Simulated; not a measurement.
Here is the system:

Relaxed SiS$_{2}$ (space group I-42d):

```xyz
6
Lattice="-2.6865 2.6865 4.3081 2.6865 -2.6865 4.3081 2.6865 2.6865 -4.3081" Properties=species:S:1:pos:R:3 pbc="T T T"
Si     0.0000     2.6865     2.1541
Si     0.0000     0.0000     0.0000
S      1.3432     1.2518    -1.0770
S      1.2518     4.0297     1.0770
S      1.3432     1.4347     3.2311
S      1.4347    -1.3432     5.3852
```

The atoms are displaced by Q × the pattern below (from a DFPT mode at Γ, largest move 1; Q in Å), at fixed cell.

```tsv
atom	x	y	z
Si1	0.000	0.000	1.000
Si2	0.000	0.000	1.000
S3	0.618	0.000	-0.438
S4	0.000	0.618	-0.438
S5	-0.618	0.000	-0.438
S6	0.000	-0.618	-0.438
```

Calculation: LDA (plane waves to 420 eV, PAW, scalar-relativistic). k mesh 9×9×9 (Γ-centred), Fermi-Dirac smearing 0.05 eV. E stands for the smeared free energy. SiS2 was relaxed with its symmetry unable to fall. This is one of several known forms of SiS2; the measured ambient cells at hand have space group No. 72. ΔE is measured from the undisplaced structure.

The scan covers Q from -0.100 to 0.100 Å in 13 points.

### Question
Is the energy the same for equal positive and negative displacements?

### Answer
Even: the same for both signs.

### Question
Is this a single well or a double well?

### Answer
A single well with its minimum at or next to zero displacement.

### Question
Which space group does the distorted structure have?

### Answer
Fdd2 (No. 43), lowered from I-42d.

### Question
What is the energy change at Q = 0.100 Å?

### Answer
504 meV/cell.

### Question
What harmonic wavenumber does the curvature at Q = 0 give?

### Answer
459 cm⁻¹.

(A displaced cell: forces are minus the slopes of the energy, force constants its curvatures, and phonons follow from these.)
